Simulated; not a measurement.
CoF2 (nearly rutile, P4_2nm) under volume change, PBEsol in a plane-wave PAW code, shape and atoms relaxed at each volume.

| V (Å³/atom) | E − E(relaxed) (meV/atom) | P (GPa) | gap on the k-mesh (eV) |
|---|---|---|---|
| 10.314 | 39.3 | 13.43 | 0.11 |
| 10.654 | 16.5 | 8.21 | 0.17 |
| 10.994 | … | … | … |
| 11.334 | 0.0 | 0.01 | 0.26 |
| 11.674 | … | … | … |
| 12.014 | 13.0 | -5.79 | 0.33 |
| 12.354 | 27.7 | -7.94 | 0.37 |

Problem. What belongs in the gaps?

Solution. 
- 10.994, E − E(relaxed) (meV/atom): 3.9
- 10.994, P (GPa): 3.78
- 10.994, gap on the k-mesh (eV): 0.22
- 11.674, E − E(relaxed) (meV/atom): 3.4
- 11.674, P (GPa): -3.15
- 11.674, gap on the k-mesh (eV): 0.29

Problem. What does a third-order Birch–Murnaghan fit give for V₀, B₀ and B′?

Solution. V₀ = 11.34 Å³/atom, B₀ = 114 GPa, B′ = 4.7.

The first step of the workflow began from a Materials Project structure, measured or hypothetical; the Crystallography Open Database files this formula in space group No. 136, but the cells were not matched. Its standing as an ambient phase is unchecked. The cell lies within 0.08 Å of space group P4_2/mnm (rutile), so the lower symmetry may be a remainder of the relaxation or due to the spin order. Symmetry was held in the PBEsol relaxation, as lowered by the spin order; whether a distortion lowers the energy is not shown. The final state is antiferromagnetic with a doubled cell, q = (1 1 1)/2, unlike the measured order of rutile CoF2, in which corner and body-centre Co are antiparallel and the cell isn't doubled. It was chosen from 5 collinear starts compared on coarse meshes (ties went to the first, and starts can fall back to one state), not a proven ground state. No Hubbard U is applied.

Potentials: the later of the program's two PAW sets.
